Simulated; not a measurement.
How much do the gradients of MgMnCd6O8 depend on the method?

Cell: a computed structure from the Materials Project (it need not be an observed phase), atoms as given.

Space group Fm-3m (No. 225); a = 9.4215 Å.

```
site  Wyckoff  site symmetry       x       y       z
  Mg       4b           m-3m  0.5000  0.5000  0.5000
  Mn       4a           m-3m  0.0000  0.0000  0.0000
  Cd      24d           m.mm  0.0000  0.2500  0.2500
  O9      24e           4m.m  0.2550  0.5000  0.5000
 O10       8c           -43m  0.2500  0.2500  0.2500
```

One atom of each set is listed; the run and its k-mesh use a cell of 16 atoms with edges of 6.66, 6.66, 6.66 Å.

First run. Method: Kohn–Sham DFT, PBE, plane waves and PAW, scalar-relativistic, collinear spin, 420 eV cutoff, Γ-centred 6×6×6 k-points, Fermi–Dirac smearing 0.05 eV. Start moments as typed (μB): 5 on each Mn, none on the rest.

```tsv
site	V_zz (10²¹ V/m²)	η	m (μB)
Mn	0.00	–	4.33
Cd	-0.72	0.68	0.00
O9	-1.24	0.00	0.03
```

Second run. The same atoms and settings, except that a Hubbard term is added (U = 4.9 eV on Mn d).

**Question.** What does the second run give?

**Answer.** 

```tsv
site	V_zz	η	change of V_zz	m (μB)
Mn	0.00	–	0.00	4.46
Cd	-0.82	0.66	-0.10	0.00
O9	-1.51	0.00	-0.27	0.01
```

The largest change of V_zz is on O9, from -1.24 to -1.51. Other sites without a gradient aren't listed.

The run finds no gap above 0.1 eV (a metal, or nearly one), so the gradients can move by 10 % or more with the k-mesh. Without spin–orbit coupling (the program notes it for Cd) the gradients can shift by some per cent, and by up to a factor of two, as the program warns. All moments are parallel here, as the start or the cell imposes; many such compounds order antiparallel, where fields and spin densities carried over to other atoms largely cancel. The magnetic order is the one that the run reached from its start moments, not necessarily the measured one.
For the first run: Semilocal functionals can leave a metal where correlation in the d or f shell opens a gap in the real compound, and that would change the values at and beside Mn.
For the second run: Semilocal functionals make gaps too small and can close them, so the real compound need not be a metal.

Time and hardware: of two timed runs behind this (inputs of 16 atoms), the shorter needed 1.7 min of wall time and the longer 1.8 min, on one thread of Arm Neoverse V2. Launch command: `dft run input.yaml --threads 1 --pin off --max-ram 3072MiB --backend cpu --events-out ev --progress --plain --runs-dir out`. The hosts were shared, and the program was a development build.
